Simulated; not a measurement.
## What DFT gives for Ba$_{2}$ScOsO$_{6}$

```
Os Sc Ba O
1.0
     0.00000    4.07501    4.07501
     4.07501    0.00000    4.07501
     4.07501    4.07501    0.00000
Os Sc Ba O
1 1 2 6
Direct
  0.00000 0.00000 0.00000
  0.50000 0.50000 0.50000
  0.25000 0.25000 0.25000
  0.75000 0.75000 0.75000
  0.76012 0.23988 0.23988
  0.23988 0.76012 0.76012
  0.23988 0.76012 0.23988
  0.76012 0.23988 0.76012
  0.23988 0.23988 0.76012
  0.76012 0.76012 0.23988
```

Method: r2SCAN, collinear spin; PAW, plane waves to 500 eV, 5×5×5 Γ-centred mesh, fermi-dirac occupations (width 0.0249 eV), atoms fixed.

Magnetic state (reached from a saved solution, and it need not be the lowest): Os1 down.

- Electronic structure: The gap is 0.43 eV, indirect or between spins (the least direct gap found is 2.04 eV). A semilocal functional usually gives too small a gap.
- Moments: Os1 -1.97 μB of spin moment in Bader basins; net size 3.00 μB a cell.
- Charges: Bader charges in e: Ba +1.58, Sc +2.09, Os +2.35, O -1.27. In the mean Os gives up most and O takes most.
- Band edges: Within 0.7 eV of the edges, the states project mainly on O p (48 %) and Os d (45 %) below the gap and on Os d (60 %), O p (22 %) and Sc d (13 %) above it.

Origin: a known structure type with other elements, at an estimated volume, so it need not be a known compound. Caveats: no spin-orbit coupling, which can shift this gap by tenths of an eV.

Time and hardware: the run behind this (10 atoms in its input) took 34 s of wall time on 2 threads (processor not recorded). The program was a development build.
